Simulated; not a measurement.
How the vibrations of ZnNi change with volume

Theory: DFT LDA, scalar-relativistic, plane waves, PAW. Settings: 420 eV plane-wave cutoff, Γ-centred 16×16×14 mesh, Fermi-Dirac smearing of 0.15 eV. No spin polarisation. Phonons by linear response, acoustic sum rule imposed.

Relaxed structure:
```
Zn Ni
1.0
     2.63228    0.00000    0.00000
     0.00000    2.63228    0.00000
     0.00000    0.00000    3.19259
Zn Ni
1 1
Direct
  0.50000 0.50000 0.50000
  0.00000 0.00000 0.00000
```

In a metal, frequencies depend on the k mesh and the smearing, soft modes most. Spin polarisation was left out, and a magnetic state may lie lower.

Cells at 0.98 and 1.02 times the equilibrium volume were relaxed in shape and atoms as far as symmetry leaves them free; γ = −d ln ν / d ln V, modes matched by rank.

**Question.** Give the optical frequencies at Γ (cm⁻¹) at the three volumes and the mode Grüneisen parameters.

**Answer.**
```json
{"0.98 V": "239", "V": "230", "1.02 V": "220", "γ": "2.07", "degeneracy": "2"}
{"0.98 V": "289", "V": "276", "1.02 V": "264", "γ": "2.22", "degeneracy": "1"}
```

**Question.** What pressures hold the two strained cells, and what bulk modulus follows?

**Answer.** 4.05 GPa at 0.98 V and -3.60 GPa at 1.02 V, so B = −dP/d ln V ≈ 191 GPa.

Wall times, where recorded: LDA fixed-volume relaxation (2 runs, 2 atoms), 34 to 35 s each; LDA cell relaxation (2 atoms), 50 s; LDA phonon run (3 runs), 1.9 to 2 min each. They ran on one thread of Arm Neoverse V2. Each time covers all that its run computed. The hosts were shared with other jobs. The program was a development build.
